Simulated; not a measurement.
ZnS (zinc blende, space group No. 216) under volume change, PBEsol (plane waves, PAW), scaled uniformly.

| V (Å³/atom) | E − E(relaxed) (meV/atom) | P (GPa) | gap on the k-mesh (eV) |
|---|---|---|---|
| 17.481 | 45.7 | 9.20 | 2.50 |
| 18.057 | 19.2 | 5.62 | 2.35 |
| 18.634 | 4.6 | 2.59 | 2.21 |
| 19.210 | 0.0 | 0.01 | 2.08 |
| 19.786 | 4.0 | -2.17 | 1.96 |
| 20.363 | 15.2 | -4.03 | 1.84 |
| 20.939 | 32.6 | -5.60 | 1.72 |

**Question.** What does a third-order Birch–Murnaghan fit give for V₀, B₀ and B′?

**Answer.** V₀ = 19.21 Å³/atom, B₀ = 78.9 GPa, B′ = 4.4.

**Question.** How does the gap respond to pressure near equilibrium?

**Answer.** dE_g/d ln V ≈ -4.3 eV, so dE_g/dP = −(dE_g/d ln V)/B₀ ≈ 54 meV/GPa (for the gap sampled on this mesh).

Space group F-43m (zinc blende). The cell was relaxed with PBEsol under the symmetry of its start.

Potentials: the earlier of the program's two PAW sets. The files were generated under PBE; for other functionals the program regenerates the frozen cores, and for LDA and PBEsol the local potential too.
